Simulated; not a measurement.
**From formation energies to a reaction energy: NiGe2**

These are results of DFT PBE, scalar-relativistic, plane waves, PAW, not measurements. All cells share a 420 eV cutoff and Γ-centred k meshes spaced at most about 0.3 Å⁻¹ (about 0.25 or finer for metals, 2π included). No spin polarisation.

The zero of energy is the elements' standard structures at the same level; no fitted shifts are applied.

Temperature and zero-point effects are left out.

A trial structure of NiGe2 (reached from: random cell; relaxed: space group Pn-3m (No. 224), a = 5.088 Å) has a formation energy of 0.395 eV/atom. At its composition the lowest mixture among the elements and 8 reference phases computed alike (others may be missing) consists of these:

```json
{"phase": "Ge (solid)", "source": "element", "ΔE_f (eV/atom)": "-0.003"}
{"phase": "NiGe (Pnma)", "source": "Materials Project", "ΔE_f (eV/atom)": "-0.306"}
```

The lowest database cell of Ge (-0.003) lies slightly below the reference, hence the non-zero entry.

Question: Write the balanced decomposition and find its energy per atom, per formula unit and per mole of formula units.

Answer: Balancing Ni and Ge gives NiGe2 → Ge + NiGe. The left side holds 3 atoms, and the products take 1/3 (Ge) and 2/3 (NiGe) of them. The mixture therefore lies at 1/3 × (-0.003) + 2/3 × (-0.306) = -0.205 eV/atom. The reaction energy is -0.205 − (0.395) = -0.600 eV/atom. Times 3 atoms that is -1.800 eV per NiGe2, and times 96.485 it is -174 kJ per mole of NiGe2. Decomposition is downhill, so the trial structure is unstable against this mixture.
